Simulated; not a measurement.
Input and command of a calculation (plane waves; scalar-relativistic PAW potentials unless the input names others):

```yaml
crystal:
  lattice:
    - [-7.0019337735, 7.0019337735, 0.0]
    - [0.0, 7.0019337735, -7.0019337735]
    - [-7.0019337735, 0.0, -7.0019337735]
  atoms:
    - { symbol: K, position: [0.0, 0.5, 0.0] }
    - { symbol: K, position: [0.5, 0.0, 0.5] }
    - { symbol: K, position: [0.0, 0.0, 0.5] }
    - { symbol: K, position: [0.5, 0.5, 0.0] }
    - { symbol: Rb, position: [0.0, 0.5, 0.5] }
    - { symbol: K, position: [0.5, 0.0, 0.0] }
    - { symbol: Cs, position: [0.5, 0.5, 0.5] }
    - { symbol: Cs, position: [1.0, 0.0, 1.0] }
basis:
  ecutwfc: "80 eV"
kpoints:
  mp_grid: { grid: [6, 6, 6] }
hamiltonian:
  xc: pbe
scf:
  occupations: { method: gaussian, width: 0.1 }
  max_iter: 80
output:
  forces: true
  eigenvalues: true
  stress: true
relax:
  adjacent_minimum: "off"
  f_tol: 0.015
  max_steps: 60
  cell: { stress_tol: 0.15 }
```

```bash
dft run input.yaml --threads 1 --pin off --max-ram 2560MiB --backend cpu --events-out ev --progress --plain --runs-dir out
```

Abridged log:
```
The last accepted step is kept in <dir> (removed where the run ends without a failure and the disk answers)
Pseudopotentials: kind: paw
Pseudopotential: K, paw, valence charge 9, recommended cutoff 420 eV (normal)
Pseudopotential: Rb, paw, valence charge 9, recommended cutoff 420 eV (normal)
Pseudopotential: Cs, paw, valence charge 9, recommended cutoff 420 eV (normal)
Functional definition: PBE
Crystal: 8 atoms, lattice volume = 686.569 Å³
Basis set: ecut = 80 eV, 1139 PW (Γ), exchange–correlation on 60×60×60 points (8 copies of the dense FFT grid, shifted against one another)
Bands: 44, of which v1, the nominal top of the filled ones, is band 36 counted from 1 (35 counted from 0)
Symmetry: 16 space group operations
Space group: I4/mmm (ITA 139), of the structure as read, at distance tolerance 8.8e-5 Å
k-points: 30 of 216
Initial density: superposition of atomic densities (neutral atoms: chi_scale 0, normalization atom), corrected by the library's trained network
Initial wavefunctions: pseudopotential atomic-orbital guess
Functional: x = pbe(κ = 0.804, μ = 0.21951497), c = pbe(β = 0.06672455)
SCF iter   1: F=—  HF=-22088.284525 eV  |F-HF|=—  |Δ(HF+E_count)|=         —  Δρ=1.35e-1  dr2=9.11e1  ethr=1.77e-3  ⟨swp⟩=10.5  Hψ=6661  notcnv=0
SCF iter   2: F=—  HF=-22041.032131 eV  |F-HF|=—  |Δ(HF+E_count)|=    4.73e1  Δρ=1.96e-2  dr2=2.59e0  ethr=1.77e-3  ⟨swp⟩=3.6  Hψ=4094  notcnv=0  defer=54
SCF iter   3: F=—  HF=-22039.704085 eV  |F-HF|=—  |Δ(HF+E_count)|=    1.33e0  Δρ=3.44e-3  dr2=6.80e-2  ethr=1.77e-3  ⟨swp⟩=2.0  Hψ=2532  notcnv=0  defer=54
SCF iter   4: F=—  HF=-22039.710486 eV  |F-HF|=—  |Δ(HF+E_count)|=   6.40e-3  Δρ=8.26e-4  dr2=6.53e-3  ethr=9.44e-5  ⟨swp⟩=2.8  Hψ=2433  notcnv=0  defer=54
SCF iter   5: F=—  HF=-22039.709466 eV  |F-HF|=—  |Δ(HF+E_count)|=   1.02e-3  Δρ=1.50e-4  dr2=1.22e-3  ethr=9.07e-6  ⟨swp⟩=2.8  Hψ=2214  notcnv=0  defer=54
SCF iter   6: F=—  HF=-22039.709222 eV  |F-HF|=—  |Δ(HF+E_count)|=   2.44e-4  Δρ=4.26e-5  dr2=8.96e-5  ethr=1.69e-6  ⟨swp⟩=2.0  Hψ=1394  notcnv=0  defer=54
SCF iter   7: F=—  HF=-22039.709839 eV  |F-HF|=—  |Δ(HF+E_count)|=   6.17e-4  Δρ=1.49e-5  dr2=6.05e-6  ethr=1.24e-7  ⟨swp⟩=2.8  Hψ=2448  notcnv=0  defer=54
SCF iter   8: F=—  HF=-22039.709840 eV  |F-HF|=—  |Δ(HF+E_count)|=   9.14e-7  Δρ=5.26e-6  dr2=6.60e-7  ethr=8.40e-9  ⟨swp⟩=2.2  Hψ=1415  notcnv=0  defer=54
   ...
SCF iter   2: F=—  HF=-22040.757409 eV  |F-HF|=—  |Δ(HF+E_count)|=   2.19e-3  Δρ=6.33e-4  dr2=2.37e-3  ethr=9.16e-6  ⟨swp⟩=1.0  Hψ=1320  notcnv=0
SCF iter   3: F=—  HF=-22040.756022 eV  |F-HF|=—  |Δ(HF+E_count)|=   1.39e-3  Δρ=5.48e-5  dr2=3.82e-5  ethr=3.29e-6  ⟨swp⟩=2.0  Hψ=2396  notcnv=0
SCF iter   4: F=—  HF=-22040.752186 eV  |F-HF|=—  |Δ(HF+E_count)|=   3.84e-3  Δρ=1.78e-5  dr2=6.46e-6  ethr=5.30e-8  ⟨swp⟩=3.1  Hψ=2912  notcnv=0
SCF iter   5: F=—  HF=-22040.752188 eV  |F-HF|=—  |Δ(HF+E_count)|=   1.77e-6  Δρ=8.23e-6  dr2=2.76e-6  ethr=8.97e-9  ⟨swp⟩=1.1  Hψ=1326  notcnv=0
SCF iter   6: F=—  HF=-22040.752187 eV  |F-HF|=—  |Δ(HF+E_count)|=   5.01e-7  Δρ=2.10e-6  dr2=2.29e-7  ethr=3.83e-9  ⟨swp⟩=2.0  Hψ=1433  notcnv=0
SCF iter   7: F=—  HF=-22040.752187 eV  |F-HF|=—  |Δ(HF+E_count)|=   6.74e-8  Δρ=5.50e-7  dr2=9.62e-9  ethr=3.18e-10  ⟨swp⟩=2.1  Hψ=1480  notcnv=0
SCF iter   8: F=—  HF=-22040.752187 eV  |F-HF|=—  |Δ(HF+E_count)|=   2.83e-9  Δρ=1.73e-7  dr2=7.59e-10  ethr=1.34e-11  ⟨swp⟩=2.1  Hψ=1725  notcnv=0
SCF iter   9: F=-22040.752187 eV  HF=-22040.752187 eV  |F-HF|=3.27e-11  |Δ(HF+E_count)|=  4.37e-11  Δρ=5.63e-8  dr2=7.87e-11  ethr=1.00e-12  ⟨swp⟩=8.5  Hψ=4347  notcnv=0
SCF 54 converged in 9 iterations: F = -22040.752187 eV  dr2 = 7.87e-11
SCF converged after 9 iterations
Free energy (F): -22040.752187 eV
Harris-Foulkes:  -22040.752187 eV  (|F-HF|=3.27e-11)
Internal energy: -22040.719724 eV  (E = F + TS)
E sigma→0 (E₀):  -22040.735955 eV
Entropy (-TS):   -0.032464 eV (-4.058 meV/atom)
Fermi energy:    2.949124 eV
--- Forces (eV/Å), atoms counted from 1 ---
  atom   1  K      0.00000000     0.00000000     0.00000000
  atom   2  K      0.00000000     0.00000000     0.00000000
  atom   3  K      0.00000000     0.00000000     0.00000000
  atom   4  K      0.00000000     0.00000000     0.00000000
  atom   5  Rb     0.00000000     0.00000000     0.00000000
  atom   6  K      0.00000000     0.00000000     0.00000000
  atom   7  Cs     0.00000000     0.00000000     0.00000000
  atom   8  Cs     0.00000000     0.00000000     0.00000000
--- Stress (GPa, compression-positive) ---
       -0.029017       0.000000       0.000000
        0.000000      -0.029017       0.000000
        0.000000       0.000000      -0.129775
  P = ⅓ Tr σ = -0.0626 GPa (-0.626 kbar)
--- Relaxed structure (34 steps of the walk, 30 accepted, 20 SCFs on fresh bases) ---
  F+E_penalty+E_count = -22040.75218721 eV   max|allowed force component| = 1.210e-29 eV/Å   (the final SCF, on the basis selected at the relaxed cell)
  cell:  # Å, volume = 574.9571 Å³
    - [-6.60869403, 6.60869403, 0.0]
    - [0.0, 6.60869403, -6.58224687]
    - [-6.60869403, 0.0, -6.58224687]
  atoms:
    - { symbol: K, position: [0.0, 0.5, 0.0] }
    - { symbol: K, position: [0.5, 0.0, 0.5] }
    - { symbol: K, position: [0.0, 0.0, 0.5] }
    - { symbol: K, position: [0.5, 0.5, 0.0] }
    - { symbol: Rb, position: [0.0, 0.5, 0.5] }
    - { symbol: K, position: [0.5, 0.0, 0.0] }
    - { symbol: Cs, position: [0.5, 0.5, 0.5] }
    - { symbol: Cs, position: [1.0, 0.0, 1.0] }
```

Problem. What is wrong with this input?

Solution. The fault is a cutoff far too low (basis.ecutwfc: 420 → "80 eV", the first being the value of the sound run). Setting it back cures it. The log, from which this was withheld above, says: «Warning: basis.ecutwfc = 80 eV is below the records' recommended 420 eV, and the density's cutoff is lower with it unless basis.ecutrho_ratio is high enough to keep the records' density cutoff: compare with a run at a higher cutoff» The run converged all the same, with an energy at zero smearing 32.1 eV/atom above the reference's, a relaxed volume of 71.87 Å³/atom, pressure -0.06 GPa, largest force 0.000 eV/Å, no gap on the mesh, so convergence alone doesn't show that an input is right. A reference run from the same start on usual settings converged, and the end of its own relaxation has a relaxed volume of 85.82 Å³/atom, pressure 0.02 GPa, largest force 0.000 eV/Å, no gap on the mesh.

Time: 3.5 min on 1 thread of Arm Neoverse V2, on a shared host, peak memory 0.37 GiB.